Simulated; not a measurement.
Cr:
```
CELL_PARAMETERS angstrom
      2.94808     0.00000     0.00000
      0.00000     2.94808     0.00000
      0.00000     0.00000     2.94808
ATOMIC_POSITIONS crystal
  Cr 0.00000 0.00000 0.00000
  Cr 0.50000 0.50000 0.50000
```
The run started spin-polarised and ended in a commensurate antiferromagnetic order.

Relaxed with r²SCAN+D4. Special points in fractions of this cell's reciprocal vectors: Γ (0.000, 0.000, 0.000); X (0.000, 0.500, 0.000); M (0.500, 0.500, 0.000); R (0.500, 0.500, 0.500).

Q: List the band energies nearest the Fermi level at these points for DFT-r²SCAN+D4 with PAW potentials.

A: In eV from the Fermi level; about four levels below and three above (degenerate sets whole), none deeper than 8.9 eV; points with the same levels are listed once.

| k | below | above |
|---|---|---|
| Γ ↑ | -4.17 -4.17 -1.54 -1.54 -1.54 | 1.60 1.60 3.13 3.13 3.13 |
| X ↑ | -1.91 -1.91 -1.02 -0.27 | 1.18 1.18 1.30 |
| M ↑ | -4.70 -4.36 -2.74 -2.74 | 0.30 0.34 0.34 |
| R ↑ | -3.43 -3.43 -3.43 -1.42 -1.42 -1.42 | 0.35 0.35 3.10 3.10 |

Space group Im-3m (bcc (W type)). Symmetry was held in the r²SCAN+D4 relaxation, as lowered by the spin order. Spin order of the final state: antiferromagnetic, chosen from 4 collinear starts compared on coarse meshes (ties went to the first, and starts can fall back to one state), not a proven ground state. Textbook magnetic order: a spin-density-wave antiferromagnet. Other orbital occupations within this spin state were not tried. For itinerant 3d metals, meta-GGAs of the SCAN family and hybrids are commonly reported to give too large moments. The pairwise dispersion correction was not fitted to metals. Point labels and valley counts follow the cell and symmetry of the run, lower than the named group.

Potentials: the earlier of the program's two PAW sets. The files were generated under PBE; for other functionals the program regenerates the frozen cores, and for LDA and PBEsol the local potential too.
